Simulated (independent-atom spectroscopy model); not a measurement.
# Data sheet for CaZnF₄ from an independent-atom model

Density 3.863 g/cm³ (from a cell in the Crystallography Open Database); formula mass 181 g/mol; mass fractions Ca 22.1 %, Zn 36.0 %, F 41.9 %.

**Neutron scattering length density.** Computed from tabulated neutron scattering lengths and cross sections; absorption goes as the wavelength, and magnetic scattering is left out.

Wavelength 1.54 Å.

| Property | Result |
| --- | --- |
| Scattering length density | 4.23 × 10⁻⁶ Å⁻² |
| Critical q | 0.0146 Å⁻¹ |
| Absorption coefficient | 0.0173 cm⁻¹ |
| Incoherent coefficient | 0.00167 cm⁻¹ |
| N × coherent cross section (no crystal structure) | 0.294 cm⁻¹ |
| 1/e length, absorption and incoherent | 526 mm |
| X-ray scattering length density at Cu Kα (rₑNΣf₁, Henke) | 30.8 × 10⁻⁶ Å⁻² |

**Ion backscattering.** Simulated ion backscattering from a thin film (Rutherford cross sections with L'Ecuyer screening, mean atomic weights, no energy loss or resonances); ideal resolution, and atoms about as light as the ion give no peak.

Conditions: 2 MeV ⁴He ions, scattering angle 170°.

```tsv
energy (keV)	assignment	relative intensity	kinematic factor	cross section (b/sr)
856	F	33.3	0.4278	0.0974
1344	Ca	44.0	0.6718	0.515
1568	Zn	100.0	0.7840	1.17
```
